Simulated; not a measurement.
Be$_{5}$Pt:
```
CELL_PARAMETERS angstrom
      0.00000     2.96988     2.96988
      2.96988     0.00000     2.96988
      2.96988     2.96988     0.00000
ATOMIC_POSITIONS crystal
  Be 0.75000 0.75000 0.75000
  Be 0.87366 0.37545 0.37545
  Be 0.37545 0.37545 0.37545
  Be 0.37545 0.37545 0.87366
  Be 0.37545 0.87366 0.37545
  Pt 0.00000 0.00000 0.00000
```

Relaxed with PBEsol. Special points in fractions of this cell's reciprocal vectors: Γ (0.000, 0.000, 0.000); X (0.500, 0.000, 0.500); U (0.625, 0.250, 0.625); K (0.375, 0.375, 0.750); L (0.500, 0.500, 0.500); W (0.500, 0.250, 0.750).

Problem. List the band energies nearest the Fermi level at these points for DFT-PBEsol with spin–orbit coupling with PAW potentials.

Solution. In eV from the Fermi level; about four levels below and three above (degenerate sets whole), none deeper than 8.9 eV; points with the same levels are listed once.

```csv
k,below,above
Γ,-0.38 -0.38 -0.38 -0.38,2.44 2.44 2.87 2.87
X,-4.11 -4.11 -2.06 -2.06,0.09 0.09 4.94 4.94
U,-3.20 -3.19 -1.82 -1.77,0.58 0.63 3.56
L,-2.26 -2.26 -1.84 -1.84,2.17 2.17 2.51 2.51
W,-3.19 -0.76 -0.71 -0.04,0.17 3.24 3.32
```

Space group F-43m. The first step of the workflow began from a Materials Project structure, measured or hypothetical; the Crystallography Open Database copy checked does not list it. With Be and Pt taken as one species the cell has the higher symmetry Fd-3m, so it may be an ordered model of a mixed-site phase. Its standing as an ambient phase is unchecked. Symmetry was held in the PBEsol relaxation; its stability against distortions is not shown here. No spin polarisation was allowed.

Potentials: the later of the program's two PAW sets.
